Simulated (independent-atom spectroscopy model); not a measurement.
Simulated ion backscattering from a thin film (Rutherford cross sections with L'Ecuyer screening, mean atomic weights, no energy loss or resonances); ideal resolution, and atoms about as light as the ion give no peak. Conditions: 1.5 MeV ⁴He ions, scattering angle 170°.

Question: Which composition gives this spectrum?

```
energy (keV)  relative intensity
        1144                15.6
        1205                61.4
        1370               100.0
```

In this model the signal per atom, relative to the largest, is 0.156 for the peak at 1144, 0.205 for the peak at 1205, 1.00 for the peak at 1370.

A. LuNiGe₃
B. LuNiGe₂
C. LuNi₂Ge₂
D. LuNiGe

Answer: A. Assignments: 1144 Ni, 1205 Ge, 1370 Lu. Intensity over signal per atom gives Ni 15.6/0.156 ≈ 100, Ge 61.4/0.205 ≈ 300, Lu 100.0/1.00 ≈ 100, in the ratio 1 : 3 : 1.
